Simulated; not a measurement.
TiC:
Space group Fm-3m (No. 225); a = 4.332 Å, b = 4.332 Å, c = 4.332 Å, α = 90.00°, β = 90.00°, γ = 90.00°

```csv
atom,site,symmetry,x,y,z
Ti,4a,m-3m,0.0000,0.0000,0.0000
C,4b,m-3m,0.5000,0.5000,0.5000
```
(The calculation used a cell of 2 atoms; values per cell refer to that cell.)

This is the PBE-relaxed structure.

Task: All from PBE in a plane-wave PAW code, unless another level is named. Estimate the electronic character.

Result: metallic (no gap).

Task: Next, the formation energy from the elements (no fitted shifts)?

Result: -0.83 eV/atom.

Task: Next, the density of states at the Fermi level?

Result: 0.14 states/eV per atom (mean over ±0.08 eV).

The PBE relaxation kept the symmetry of its start. The run is not spin-polarised. The references are the lowest solids computed at this level, not always the standard phases.

Potentials: the earlier of the program's two PAW sets.
